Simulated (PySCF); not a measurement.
**C2H6FNbO (SMILES [CH3][Nb]([CH3])(=[O])[F]): values from several kinds of calculation**

**Molecular properties.** Dipole moment: 2.76 D (B3LYP/def2-TZVP, PySCF) [1]. Dipole moment: 2.56 D (PBE/def2-TZVP, PySCF) [1]. Highest occupied level: -8.29 eV (B3LYP/def2-TZVP, PySCF) [1]. Highest occupied level: -7.10 eV (PBE/def2-TZVP, PySCF) [1]. Mean static polarisability: 67.7 bohr³ (B3LYP/def2-TZVP, PySCF) [1]. Mean static polarisability: 69.8 bohr³ (PBE/def2-TZVP, PySCF) [1]. Orbital gap: 5.95 eV (B3LYP/def2-TZVP, PySCF) [1]. Orbital gap: 4.15 eV (PBE/def2-TZVP, PySCF) [1].

[1] gas phase, geometry PBE0-D3(BJ)/def2-SVP.

Each value carries the errors of the level beside it; levels differ from row to row.
